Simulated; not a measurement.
The computed numbers are results of PBE, scalar-relativistic (no spin polarisation) in a plane-wave PAW code at 600 eV, Γ-centred 10×10×6 mesh, 0.05 eV Gaussian smearing; PAW files: the program's generated set soft_2.

The calculation on XP, where X is one element, gave:

```
Space group                                           : P6_3/mmc (No. 194)
Conventional cell                                     : a = 4.327 Å, b = 4.327 Å, c = 7.555 Å, α = 90.00°, β = 90.00°, γ = 120.00°
Volume                                                : 30.62 Å³/atom
Band gap                                              : zero (semimetal)
Density of states at the Fermi level                  : about 0.03 states/(eV·atom) (so small a value isn't resolved on this mesh)
Bader charges                                         : X 1.73; P -1.73 e
f electrons (orthogonalised atomic orbitals)          : X 0.45
Formation energy from the elements (0 K, uncorrected) : -1.41 eV/atom
Bulk modulus (Birch–Murnaghan)                        : 64 GPa
Pressure derivative B0′                               : 4.0
```

Sites: X on 2c, P on 2a.

Task: Which element is X?
A. Fr
B. Ac
C. Ra
D. Th

Result: B. X is Ac, so the compound is AcP.

The structure was built from a prototype; whether the compound forms in it isn't claimed.

No spin–orbit coupling, a notable omission for heavy elements.

Wall times with 4 atoms in the input, where recorded: PBE fixed-volume relaxation (7 runs), 24 to 54 s each; PBE single point, 67 s. They ran on 2 threads of Arm Neoverse V1. Launch command: `dft run input.yaml --threads 2 --pin off --max-ram 3072MiB --backend cpu --events-out ev --progress --plain --runs-dir out`. Each time covers all that its run computed. The hosts were shared with other jobs. The program was a development build.
